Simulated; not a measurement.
Y:
```xyz
1
Lattice="-1.9864 1.9864 1.9864 1.9864 -1.9864 1.9864 1.9864 1.9864 -1.9864" Properties=species:S:1:pos:R:3 pbc="T T T"
Y      0.0000     0.0000     0.0000
```

Relaxed with PBEsol. Special points in fractions of this cell's reciprocal vectors: Γ (0.000, 0.000, 0.000); H (0.500, -0.500, 0.500); N (0.000, 0.000, 0.500); P (0.250, 0.250, 0.250).

Problem. List the band energies nearest the Fermi level at these points for PBEsol with spin–orbit coupling (plane waves, PAW).

Solution. In eV from the Fermi level; about four levels below and three above (degenerate sets whole), none deeper than 8.9 eV; points with the same levels are listed once.

```json
[
 {"k": "Γ", "below": "-4.87 -4.87", "above": "1.66 1.66 1.66 1.66"},
 {"k": "H", "below": "-1.59 -1.59 -1.59 -1.59", "above": "5.44 5.44 5.52 5.52 5.52 5.52"},
 {"k": "N", "below": "-2.08 -2.08", "above": "0.11 0.11 0.88 0.88"},
 {"k": "P", "below": "-0.14 -0.14 -0.14 -0.14", "above": "4.47 4.47 4.47 4.47"}
]
```

Space group Im-3m (bcc (W type)). The start of the workflow was typed in or built on a structure type; neither database checked (COD, Materials Project) lists it. It is not the phase usual at ambient conditions (space group No. 194). Symmetry was held in the PBEsol relaxation. At this level the phase is dynamically unstable (imaginary phonons). No spin polarisation was allowed.

Potentials: the earlier of the program's two PAW sets. The files were generated under PBE; for other functionals the program regenerates the frozen cores, and for LDA and PBEsol the local potential too.
